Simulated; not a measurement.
CdSiP2:
```xyz
8
Lattice="-2.8467 2.8467 5.2433 2.8467 -2.8467 5.2433 2.8467 2.8467 -5.2433" Properties=species:S:1:pos:R:3 pbc="T T T"
Cd     0.0000     2.8467     2.6217
Cd     0.0000     0.0000     0.0000
Si     2.8467     0.0000     2.6217
Si     0.0000     0.0000     5.2433
P      1.4233     1.6884    -1.3108
P      1.4233     1.1583     3.9325
P      4.0049     1.4233     1.3108
P     -1.1583     1.4233     6.5542
```

Relaxed with HSE06. Special points in fractions of this cell's reciprocal vectors: Γ (0.000, 0.000, 0.000); X (0.000, 0.000, 0.500); P (0.250, 0.250, 0.250); N (0.000, 0.500, 0.000); M (0.500, 0.500, -0.500); S (0.324, 0.676, -0.324); S0 (-0.324, 0.324, 0.324); R (-0.147, 0.147, 0.500); G (0.500, 0.500, -0.147).

### Question
List the band energies nearest the valence-band maximum at these points for plane-wave PAW HSE06.

### Answer
In eV from the valence-band maximum; about four levels below and three above (degenerate sets whole), none deeper than 8.9 eV; points with the same levels are listed once.

```csv
k,below,above
Γ,-2.09 -2.09 -0.27 -0.27 0.00,2.02 2.77 2.86
X,-0.96 -0.96 -0.47 -0.47,2.70 2.70 3.86 3.86
P,-0.97 -0.97 -0.81 -0.81,3.32 3.32 3.49 3.49
N,-1.87 -1.67 -0.92 -0.53,3.27 3.66 3.81
M,-2.00 -2.00 -0.80 -0.80,2.66 2.66 2.75 2.75
S,-2.06 -1.82 -0.87 -0.21,2.48 3.52 3.82
R,-1.07 -1.07 -0.69 -0.69,2.95 2.95 4.18 4.18
```

Space group I-42d (chalcopyrite). Symmetry was held in the HSE06 relaxation. The hybrid was solved on a coarse mesh, the path and, where they were found, the r²SCAN edge points; its band edges are the extreme levels among these. Spin–orbit coupling is left out wherever it is not named.

Potentials: the later of the program's two PAW sets.
